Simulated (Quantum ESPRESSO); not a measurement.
```
CELL_PARAMETERS angstrom
     -3.31616     3.31616     5.18470
      3.31616    -3.31616     5.18470
      3.31616     3.31616    -5.18470
ATOMIC_POSITIONS crystal
  Li 0.62617 0.62617 0.00000
  Li 0.37617 0.87617 0.50000
  Li 0.12383 0.62383 0.50000
  Li 0.37383 0.37383 0.00000
  Li 0.77581 0.77581 0.55162
  Li 0.52581 0.47419 0.50000
  Li 0.22419 0.22419 0.44838
  Li 0.97419 0.02581 0.50000
  Li 0.97419 0.47419 0.94838
  Li 0.22419 0.77581 0.00000
  Li 0.52581 0.02581 0.05162
  Li 0.77581 0.22419 0.00000
  B  0.85298 0.85298 0.00000
  B  0.60298 0.10298 0.50000
  B  0.89702 0.39702 0.50000
  B  0.14702 0.14702 0.00000
  N  0.05141 0.84837 0.20304
  N  0.59837 0.89533 0.29696
  N  0.64533 0.84837 0.79696
  N  0.59837 0.30141 0.70304
  N  0.69859 0.40163 0.29696
  N  0.15163 0.94859 0.79696
  N  0.10467 0.40163 0.70304
  N  0.15163 0.35467 0.20304
```
The geometry is a computed Materials Project entry, not a measured one. It is Li3BN2 in I4₁/amd; whether this form has been observed was not checked. Stability against distortions was not tested.

A lattice sum over point charges, one formal value an element (Li +1, B +3, N -3), with no Sternheimer factor, costs far less than a self-consistent run. Taken along the main axis of each site's self-consistent tensor, it gives:

| site | V along that axis, point charges (a.u.) |
|---|---|
| Li1 (atoms 1, 2, 3, 4) | -0.146 |
| B (atoms 13, 14, 15, 16) | -0.717 |
| N (atoms 17, 18, 19, 20, 21, 22, …) | -0.161 |

How do the values of PBE PAW (JTH datasets; density from pw.x of a modified build of Quantum ESPRESSO, gradients reconstructed from it by a script) compare?


```csv
site,"Vzz, PAW (a.u.)",PAW over point charges
Li1,-0.056,0.4
B,-0.449,0.6
N,0.127,-0.8
```
Along that axis the sign differs on N.  Cores are frozen. Against all-electron runs on small test molecules, this scheme's |Vzz| missed by +6 % on Li, +19 % on B, under 1 % on N.
